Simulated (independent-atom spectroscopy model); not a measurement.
Ba₄In₂Te₂S₅: electron backscattering and penetration

Material: Ba₄In₂Te₂S₅, density 4.9 g/cm³ (from a DFT-relaxed cell). Monte Carlo simulation with 6000 electron tracks, free-atom Dirac elastic cross sections and the Joy-Luo stopping power; no straggling, secondaries or channelling.

Beam tilt 45° from the normal.

| beam (keV) | backscatter coefficient | mean exit energy / beam energy | depth holding 99 % of tracks (nm) | median deposition depth (nm) | radius holding 90 % of exits (nm) |
| --- | --- | --- | --- | --- | --- |
| 2 | 0.46 | 0.72 | 58 | 14 | 32 |
| 5 | 0.46 | 0.75 | 210 | 56 | 120 |
| 7 | 0.46 | 0.76 | 350 | 94 | 200 |

Run: 0.61 s of CPU time on 1 thread of Intel(R) Xeon(R) Processor @ 2.60GHz (shared host), peak memory 0.87 GiB.
